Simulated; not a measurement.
Ba (nearly bcc (W type), Cmcm) under volume change, PBEsol in a plane-wave PAW code, shape and atoms relaxed at each volume.

```
V (Å³/atom)  E − E(relaxed) (meV/atom)  P (GPa)
-----------  -------------------------  -------
52.952                            15.3     0.99
54.697                             6.5     0.62
56.443                             [?]      [?]
58.189                             0.0     0.00
59.934                             1.5    -0.26
61.680                             5.6    -0.50
63.426                             [?]      [?]
```

Problem. Some entries are withheld; supply them.

Solution. 
- 63.426, E − E(relaxed) (meV/atom): 12.2
- 63.426, P (GPa): -0.71
- 56.443, E − E(relaxed) (meV/atom): 1.6
- 56.443, P (GPa): 0.29

Problem. What does a third-order Birch–Murnaghan fit give for V₀, B₀ and B′?

Solution. V₀ = 58.19 Å³/atom, B₀ = 9.3 GPa, B′ = 2.7.

The cell lies within 0.08 Å of space group Im-3m (bcc (W type)), so the lower symmetry may be a remainder of the relaxation. Symmetry was held in the PBEsol relaxation; of distortions, only those at the zone centre were tested. Spin–orbit coupling is left out wherever it is not named.

Potentials: the earlier of the program's two PAW sets. The files were generated under PBE; for other functionals the program regenerates the frozen cores, and for LDA and PBEsol the local potential too.
